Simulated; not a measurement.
### Question
Free-standing sheets of W, flat honeycomb-type layer and Zr2CO2, M2XT2 MXene (fcc sites)-type layer are relaxed with the unnamed program at the PBE level (PAW). Aligned at the vacuum level, what band offsets and what type of junction result?

### Answer
W: VBM -4.93, CBM -4.74 eV; Zr2CO2: VBM -5.34, CBM -4.37 eV. Valence offset 0.41 eV (W higher), conduction offset 0.37 eV (W lower): type I (straddling).

Mismatch of the primitive lattice constants: 4.143 against 3.307 Å, 25.3 %.

Natural alignment of Kohn–Sham levels: no interface dipole, strain or quasiparticle shift.

Spin orders computed, not proven ground states: W, flat honeycomb-type layer antiferromagnetic. All cells were relaxed under the symmetry of their starts (and spin orders); stability against distortions was not tested throughout. Rows with no word on spin ran without spin polarisation. Spin–orbit coupling is left out wherever it is not named. Constructed layers (a layer type filled with these elements): W, flat honeycomb-type layer; Zr2CO2, M2XT2 MXene (fcc sites)-type layer.

Potentials: the later of the program's two PAW sets.

Edges and masses are those of Kohn–Sham bands, whose gap is no quasiparticle gap.
